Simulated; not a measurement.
A starting guess for MnTiS$_{2}$:

```
CELL_PARAMETERS angstrom
      3.42000     0.00000     0.00000
     -1.71000     2.96181     0.00000
      0.00000     0.00000     6.11949
ATOMIC_POSITIONS crystal
  S  0.66667 0.33333 0.77136
  Ti 0.00000 0.00000 0.00000
  S  0.33333 0.66667 0.22864
  Mn 0.00000 0.00000 0.50000
```
Starting moments (μB, in the order of the atoms S Ti S Mn): 0.0 0.0 0.0 4.5.

Task: What pressure and largest force component does plane-wave PAW PBE+D3(BJ) find here?

Result: -2.5 GPa and 1.52 eV/Å.

Task: Cell and atoms are relaxed under the start's symmetry. What changes?

Result: The volume shrinks by 9.7 % and the energy changes by -82 meV/atom; space group P-3m1. Structure at the end of this first relaxation, on a coarse k-mesh:
```
CELL_PARAMETERS angstrom
      3.28632     0.00000     0.00000
     -1.64316     2.84604     0.00000
      0.00000     0.00000     5.98592
ATOMIC_POSITIONS crystal
  S  0.66667 0.33333 0.74354
  Ti 0.00000 0.00000 0.00000
  S  0.33333 0.66667 0.25646
  Mn 0.00000 0.00000 0.50000
```

A made-up cell: these elements were put on the sites of a structure type; neither database checked (COD, Materials Project) lists it. Its standing as an ambient phase is unchecked. Symmetry was held in the PBE+D3(BJ) relaxation; its stability against distortions is not shown here. The runs shown start from the moments given; the last run of the workflow is ferromagnetic, chosen from 5 collinear starts compared on coarse meshes (ties went to the first, and starts can fall back to one state), not a proven ground state. No Hubbard U is applied.

Potentials: the later of the program's two PAW sets.
